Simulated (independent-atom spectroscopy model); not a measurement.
Simulated for a thin foil from relativistic binary-encounter-Bethe cross sections with tabulated yields, Coster-Kronig feeding and branching; no absorption or detector response. Only a fixed set of main lines is modelled (Kα, Kβ; from Sc Lℓ, Lη, Lα, Lβ1-4,6,15, Lγ1-3; from Gd Mα and Mβ, which are rough), and Siegbahn partners within 80 eV are merged at their weighted mean. Lines under 0.5 % are left out. Conditions: 120 keV beam, spectrum up to 40 keV.

Problem. Every element of the compound shows at least one peak. Which elements are present, and in what ratio?

| energy (keV) | relative intensity |
| --- | --- |
| 0.525 | 58.4 |
| 2.422 | 89.9 |
| 2.525 | 45.8 |
| 4.633 | 4.0 |
| 5.146 | 1.2 |
| 5.228 | 100.0 |
| 5.722 | 43.6 |
| 5.723 | 6.6 |
| 5.829 | 9.8 |
| 5.893 | 0.92 |
| 6.090 | 16.5 |
| 6.604 | 7.4 |
| 6.894 | 3.9 |
| 9.419 | 2.6 |
| 10.731 | 4.9 |
| 10.839 | 43.0 |
| 12.480 | 0.64 |
| 12.691 | 2.1 |
| 12.976 | 9.3 |
| 13.024 | 16.1 |
| 13.211 | 2.2 |
| 15.248 | 3.3 |
| 15.582 | 0.54 |
| 15.709 | 0.63 |
| 36.847 | 3.8 |
| 37.361 | 6.9 |

In this model the signal per atom, relative to the largest, is 0.325 for the peak at 0.525, 1.00 for the peak at 2.422, 0.556 for the peak at 5.228.

Solution. Nd₂BiO₂. Assignments: 0.525 O Kα1,2, 2.422 Bi Mα1,2, 2.525 Bi Mβ, 4.633 Nd Lℓ, 5.146 Nd Lη, 5.228 Nd Lα1,2, 5.722 Nd Lβ1, 5.723 Nd Lβ4, 5.829 Nd Lβ3, 5.893 Nd Lβ6, 6.090 Nd Lβ2,15, 6.604 Nd Lγ1, 6.894 Nd Lγ2,3, 9.419 Bi Lℓ, 10.731 Bi Lα2, 10.839 Bi Lα1, 12.480 Bi Lβ6, 12.691 Bi Lβ4, 12.976 Bi Lβ2,15, 13.024 Bi Lβ1, 13.211 Bi Lβ3, 15.248 Bi Lγ1, 15.582 Bi Lγ2, 15.709 Bi Lγ3, 36.847 Nd Kα2, 37.361 Nd Kα1. Intensity over signal per atom gives O 58.4/0.325 ≈ 180, Bi 89.9/1.00 ≈ 90, Nd 100.0/0.556 ≈ 180, in the ratio 2 : 1 : 2.
